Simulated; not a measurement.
Starting cell, BaClF (space group P4/nmm):

```yaml
crystal:
  lattice:
    - [4.28357, 0.00000, 0.00000]
    - [0.00000, 4.28357, 0.00000]
    - [0.00000, 0.00000, 7.03814]
  atoms:
    - { symbol: Ba, position: [0.00000, 0.50000, 0.79422] }
    - { symbol: Ba, position: [0.50000, 0.00000, 0.20578] }
    - { symbol: Cl, position: [0.50000, 0.00000, 0.64904] }
    - { symbol: Cl, position: [0.00000, 0.50000, 0.35096] }
    - { symbol: F, position: [0.00000, 0.00000, 0.00000] }
    - { symbol: F, position: [0.50000, 0.50000, 0.00000] }
```

The atoms are displaced by Q × the pattern below (from a DFPT mode at Γ, largest move 1; Q in Å), at fixed cell. It is one choice among 2 degenerate patterns.

```tsv
atom	x	y	z
Ba1	0.000	-0.240	0.000
Ba2	0.000	-0.240	0.000
Cl3	0.000	1.000	0.000
Cl4	0.000	1.000	0.000
F5	0.000	-0.134	0.000
F6	0.000	-0.134	0.000
```

All values below come from LDA (plane waves to 420 eV, PAW, scalar-relativistic). k mesh 8×8×5 (Γ-centred), Fermi-Dirac smearing 0.05 eV. E stands for the smeared free energy. BaClF was relaxed with its symmetry unable to fall. The zero of ΔE is the undisplaced structure.

```tsv
Q (Å)	ΔE (meV/cell)
-0.180	95.2
-0.120	42.0
-0.060	10.5
0.000	0.0
0.060	10.5
0.120	42.0
0.180	95.2
```

Which DFPT wavenumber at Γ belongs to this mode?
A) 84 cm⁻¹
B) 296 cm⁻¹
C) 134 cm⁻¹
D) 260 cm⁻¹

C, 134 cm⁻¹. The curvature of the scan gives 134 cm⁻¹

(For displaced atoms, the force is minus the slope of the energy, and its curvature is a force constant, which sets phonon frequencies.)
